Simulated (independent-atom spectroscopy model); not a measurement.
# X-ray reflectivity of Be / GaN

Model calculation of the specular X-ray reflectivity by Parratt recursion with Névot-Croce roughness and Henke factors; no beam divergence or background; θ is the grazing angle of incidence, not 2θ. Photon energy 8047.8 eV; layers from the top.

| layer | density (g/cm³) | thickness (nm) | roughness of its top (nm) |
| --- | --- | --- | --- |
| Be | 1.74 | 3.2 | 0.92 |
| GaN | 6.15 | substrate | 0.3 |

(θ (°), log₁₀ R): (0.100, 0.00), (0.150, -0.01), (0.200, -0.01), (0.250, -0.02), (0.300, -0.03), (0.350, -0.54), (0.400, -1.20), (0.450, -1.63), (0.500, -1.97), (0.550, -2.26), (0.600, -2.52), (0.650, -2.73), (0.700, -2.90), (0.750, -3.03), (0.800, -3.14), (0.850, -3.22), (0.900, -3.29), (0.950, -3.36), (1.000, -3.42), (1.050, -3.49), (1.100, -3.55), (1.150, -3.62), (1.200, -3.70), (1.250, -3.77), (1.300, -3.85), (1.350, -3.93), (1.400, -4.01), (1.450, -4.10), (1.500, -4.18), (1.550, -4.26), (1.600, -4.34), (1.650, -4.42), (1.700, -4.50), (1.750, -4.57), (1.800, -4.65), (1.850, -4.71), (1.900, -4.78), (1.950, -4.84), (2.000, -4.90), (2.050, -4.96), (2.100, -5.02), (2.150, -5.07), (2.200, -5.13), (2.250, -5.18), (2.300, -5.24), (2.350, -5.29), (2.400, -5.35), (2.450, -5.40), (2.500, -5.46), (2.550, -5.51)

The reflectivity stays below one half from 0.35° on. Away from its ends the grid shows no minima deeper than 0.02 in log₁₀ R, and log₁₀ R is -5.5 at 2.55°.
